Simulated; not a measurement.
Input:

AlP:
```cif
data_AlP
_chemical_formula_sum 'P1 Al1'
_space_group_name_H-M_alt 'P 1'
_space_group_IT_number 1
_cell_length_a 3.87196
_cell_length_b 3.87196
_cell_length_c 3.87196
_cell_angle_alpha 60.000
_cell_angle_beta 60.000
_cell_angle_gamma 60.000
loop_
_space_group_symop_operation_xyz
  'x, y, z'
loop_
_atom_site_label
_atom_site_type_symbol
_atom_site_fract_x
_atom_site_fract_y
_atom_site_fract_z
_atom_site_occupancy
P1 P 0.75000 0.75000 0.75000 1
Al1 Al 0.00000 0.00000 0.00000 1
```

This is the HSE06-relaxed structure.

Task: All from DFT-HSE06 with PAW potentials, unless another level is named. Predict the Bader charges.

Result: P -2.16, Al +2.16 e.

Space group F-43m (zinc blende). The cell was relaxed with HSE06 under the symmetry of its start.

Potentials: the later of the program's two PAW sets.
